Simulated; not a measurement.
TiO2:
```cif
data_O16Ti8
_chemical_formula_sum 'Ti8 O16'
_space_group_name_H-M_alt 'Pbca'
_space_group_IT_number 61
_space_group_name_Hall '-P 2ac 2ab'
_cell_length_a 5.13561
_cell_length_b 9.19065
_cell_length_c 5.45448
_cell_angle_alpha 90.000
_cell_angle_beta 90.000
_cell_angle_gamma 90.000
loop_
_atom_site_label
_atom_site_type_symbol
_atom_site_symmetry_multiplicity
_atom_site_Wyckoff_symbol
_atom_site_fract_x
_atom_site_fract_y
_atom_site_fract_z
_atom_site_occupancy
Ti1 Ti 8 c 0.13823 0.37103 0.40566 1
O1 O 8 c 0.46463 0.26975 0.38991 1
O2 O 8 c 0.31720 0.48981 0.14911 1
```

Relaxed at zero pressure with r²SCAN (plane waves, PAW).

### Question
The volume is lowered by 6 % and shape and atoms relax at that volume. What pressure results, and how do the axes share the change?

### Answer
15.2 GPa; a -2.4 %, b -1.9 %, c -1.9 %; the energy rises by 29 meV/atom.

### Question
The gap sampled on the k-mesh is 2.74 eV before. And after?

### Answer
2.76 eV.

### Question
Give the new structure.

### Answer

Space group Pbca (No. 61); a = 5.013 Å, b = 9.020 Å, c = 5.351 Å, α = 90.00°, β = 90.00°, γ = 90.00°

```
atom  site  symmetry       x       y       z
----  ----  --------  ------  ------  ------
Ti      8c         1  0.1375  0.3707  0.4039
O       8c         1  0.4616  0.2663  0.3834
O       8c         1  0.3108  0.4910  0.1506
```

The phase is kept; no other phase was compared at this pressure.

The cell was relaxed with r²SCAN under the symmetry of its start. No spin polarisation was allowed.

Potentials: the earlier of the program's two PAW sets. The files were generated under PBE; for other functionals the program regenerates the frozen cores, and for LDA and PBEsol the local potential too.
